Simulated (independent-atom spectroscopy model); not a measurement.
## Ion backscattering of NaMgSO₄F

Material: NaMgSO₄F, density 2.805 g/cm³ (from a DFT-relaxed cell). Simulated ion backscattering from a thin film (Rutherford cross sections with L'Ecuyer screening, mean atomic weights, no energy loss or resonances); ideal resolution, and atoms about as light as the ion give no peak.

Conditions: 2.3 MeV ⁴He ions, scattering angle 120°.

| energy (keV) | assignment | relative intensity | kinematic factor | cross section (b/sr) |
| --- | --- | --- | --- | --- |
| 1066 | O | 94.7 | 0.4635 | 0.104 |
| 1209 | F | 30.6 | 0.5258 | 0.134 |
| 1356 | Na | 46.5 | 0.5896 | 0.203 |
| 1396 | Mg | 55.5 | 0.6070 | 0.243 |
| 1578 | S | 100.0 | 0.6861 | 0.437 |

Q: How do the shares of the listed intensity compare with the atomic fractions?

A: S: 30.5 % of the intensity, 12.5 % of the atoms; O: 28.9 % of the intensity, 50.0 % of the atoms; Mg: 17.0 % of the intensity, 12.5 % of the atoms; Na: 14.2 % of the intensity, 12.5 % of the atoms; F: 9.4 % of the intensity, 12.5 % of the atoms. The Rutherford cross section grows roughly as Z².
